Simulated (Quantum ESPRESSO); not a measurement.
Field gradients of H₄BrN from a PBE PAW density (pw.x of a modified build of Quantum ESPRESSO, JTH datasets) with the all-electron reconstruction of Petrilli and co-workers, 30 Ha, k-mesh 4×4×6 through Γ:

```yaml
crystal:
  lattice:
    - [5.71487, 0.00000, 0.00000]
    - [0.00000, 5.71487, 0.00000]
    - [0.00000, 0.00000, 4.10673]
  atoms:
    - { symbol: H, position: [0.00000, 0.85220, 0.85475] }
    - { symbol: H, position: [0.64780, 0.50000, 0.85475] }
    - { symbol: H, position: [0.00000, 0.14780, 0.85475] }
    - { symbol: H, position: [0.35220, 0.50000, 0.85475] }
    - { symbol: H, position: [0.50000, 0.64780, 0.14525] }
    - { symbol: H, position: [0.14780, 0.00000, 0.14525] }
    - { symbol: H, position: [0.50000, 0.35220, 0.14525] }
    - { symbol: H, position: [0.85220, 0.00000, 0.14525] }
    - { symbol: Br, position: [0.00000, 0.50000, 0.53193] }
    - { symbol: Br, position: [0.50000, 0.00000, 0.46807] }
    - { symbol: N, position: [0.00000, 0.00000, 0.00000] }
    - { symbol: N, position: [0.50000, 0.50000, 0.00000] }
```
The cell was made here from a computed Materials Project entry: Br9 and its equivalents moved by 0.04 Å along (0.00, 0.00, -1.00), space group kept. The parent is H4BrN in P4/nmm; whether this form has been observed was not checked. Stability against distortions was not tested.

Vzz is the sum of three terms, each taken along its main axis: the smooth valence density, the ions (nucleus and frozen core) with the augmentation charges of all other spheres, and the all-electron minus smooth density in the atom's own sphere. The split hangs on the datasets.  Cores are frozen. Against all-electron runs on small test molecules, this scheme's |Vzz| missed by −3 to +1 % on H, −5 % on Br.

| site | smooth valence density | ions and other spheres | own sphere | Vzz (a.u.) |
|---|---|---|---|---|
| H (atoms 1, 2, 3, 4, 5, 6, …) | -1.157 | 1.450 | … | … |
| Br (atoms 9, 10) | 0.001 | -0.003 | … | … |

Some entries are withheld; supply them.


- H (atoms 1, 2, 3, 4, 5, 6, …), own sphere: -0.004
- H (atoms 1, 2, 3, 4, 5, 6, …), Vzz (a.u.): 0.290
- Br (atoms 9, 10), own sphere: -0.085
- Br (atoms 9, 10), Vzz (a.u.): -0.087
